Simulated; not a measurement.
HgF$_{2}$ (Fm-3m) at 4 levels of theory

One geometry, relaxed with PBE; plane waves with PAW potentials, scalar-relativistic unless the row names spin-orbit coupling. No spin polarisation but for the spin–orbit row. Gaps are the least over mesh and band path; pressure is positive in compression.

```cif
data_structure
_symmetry_space_group_name_H-M 'P 1'
_symmetry_Int_Tables_number 1
_cell_length_a 3.9916
_cell_length_b 3.9916
_cell_length_c 3.9916
_cell_angle_alpha 60.000
_cell_angle_beta 60.000
_cell_angle_gamma 60.000
_cell_volume 44.97
loop_
_atom_site_label
_atom_site_type_symbol
_atom_site_fract_x
_atom_site_fract_y
_atom_site_fract_z
_atom_site_occupancy
Hg1 Hg 0.00000 0.00000 0.00000 1
F1 F 0.75000 0.75000 0.75000 1
F2 F 0.25000 0.25000 0.25000 1
```

```
                       level  cutoff (eV)  k mesh  gap (eV)  pressure (GPa)
                         PBE          420   8×8×8      0.93             0.0
                      r2SCAN          500   8×8×8      1.49            -4.9
PBE with spin-orbit coupling          420   8×8×8      0.55            -0.2
                         LDA          420   8×8×8      0.69            -9.5
```

Spin-orbit coupling matters for the bands of heavy elements and enters only rows that name it.

The cell was relaxed from a distorted copy of a database structure.

Wall time of the runs with 3 atoms in the input, where recorded: PBE cell relaxation, 4.7 s; LDA single point, 18 s; PBE single point, 20 s; r2SCAN single point, 24 s; PBE single point with spin-orbit coupling, 27 s. They ran on one thread of Arm Neoverse V2. This isn't a like-for-like benchmark. The hosts were shared with other jobs. The program was a development build.
